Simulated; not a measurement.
**Polymorphs of CaHfO**

Method: DFT PBE, scalar-relativistic, plane waves, PAW. Settings: cutoff 420 eV, Γ-centred meshes spaced at most about 0.3 Å⁻¹, and about 0.25 Å⁻¹ or finer for metals (2π included), Gaussian smearing. No spin polarisation.

The zero of energy is the elements' standard structures at the same level (O₂ as a molecule); no fitted shifts are applied.

Temperature and zero-point effects are left out. Only the structures computed here compete, so a lower one can exist. Spin–orbit coupling, which can matter for Hf, is left out.

Invented guesses were relaxed alike, and ends that match in structure were merged. ΔE counts from the first row. Coordination counts O atoms around Ca and Hf (those within 1.25 times the shortest such distance or 1.15 times the sum of covalent radii, 1.27 where that leaves under three; a plus sign parts nearer from farther groups; the shortest distance is added where it exceeds 1.18 times the sum of covalent radii). The ends were matched against large subsets of the Crystallography Open Database and the Materials Project, so a missing match doesn't prove that a structure is unreported.

```csv
#,reached from,type and space group,atoms,Å³/atom,coordination,ΔE (meV/atom),gap on mesh (eV),in databases
1,random cell,P4/mmm (No. 123),3,18.1,"Ca 4, Hf 2",0,0.00,no match
2,BiIO type (P4/nmm),P4/nmm (No. 129),6,23.9,"Ca 4 from 4.2 Å, Hf 4",169,0.00,no match
3,SrAgAs type (P6_3/mmc),P6_3/mmc (No. 194),6,23.2,"Ca 6 from 3.7 Å, Hf 3",285,0.00,no match
4,TaSiAs type (P4/nmm),P4/nmm (No. 129),6,20.8,"Ca 1+4, Hf 4 from 3.9 Å",701,0.00,no match
5,GdAlGa type (P-6m2),P-6m2 (No. 187),3,23.7,"Ca 3, Hf 6 from 3.8 Å",1029,0.00,no match
```

The lowest: Space group P4/mmm (No. 123), tetragonal, a = 3.568 Å, c = 4.256 Å. Around Ca lie 4 O at 2.52 Å, 8 Hf at 3.30 Å and 4 Ca at 3.57 Å; around Hf lie 2 O at 2.13 Å, 8 Ca at 3.30 Å and 4 Hf at 3.57 Å; O has 2 Hf at 2.13 Å and 4 Ca at 2.52 Å. Its energy over the elements is −1.59 eV/atom. A negative formation energy is needed for stability but isn't enough: competing phases decide. An observed structure of this formula, if there is one, may be missing.

```yaml
crystal:
  lattice:
    - [3.56752, 0.00000, 0.00000]
    - [0.00000, 3.56752, 0.00000]
    - [0.00000, 0.00000, 4.25557]
  atoms:
    - { symbol: Ca, position: [0.00000, 0.00000, 0.00000] }
    - { symbol: Hf, position: [0.50000, 0.50000, 0.50000] }
    - { symbol: O, position: [0.50000, 0.50000, 0.00000] }
```

The second: Space group P4/nmm (No. 129), tetragonal, a = 3.627 Å, c = 10.923 Å. Ca has 4 Ca at 3.63 Å, 4 Hf at 3.71 Å, 4 Ca at 4.17 Å and 4 O at 4.23 Å; Hf is surrounded by 4 O at 2.14 Å, 8 Hf at 3.44–3.63 Å and 4 Ca at 3.71 Å; O has 4 Hf at 2.14 Å, 4 O at 2.56 Å, 4 O at 3.63 Å, 8 Hf at 4.21 Å and 4 Ca at 4.23 Å. Counting O atoms around Ca and Hf, the first has Ca 4, Hf 2 and the second has Ca 4 from 4.2 Å, Hf 4. Cells relaxed within their symmetry can be saddle points.

Space group P4/nmm:1 (No. 129). a = 3.627 Å, b = 3.627 Å, c = 10.923 Å, α = 90.00°, β = 90.00°, γ = 90.00°
| atom | site | symmetry | x | y | z |
| --- | --- | --- | --- | --- | --- |
| Ca | 2c | 4mm | 0.0000 | 0.5000 | 0.6505 |
| Hf | 2c | 4mm | 0.0000 | 0.5000 | 0.1047 |
| O | 2a | -4m2 | 0.0000 | 0.0000 | 0.0000 |

Some candidate types were left out of the draw beforehand, so a known form may be missing.
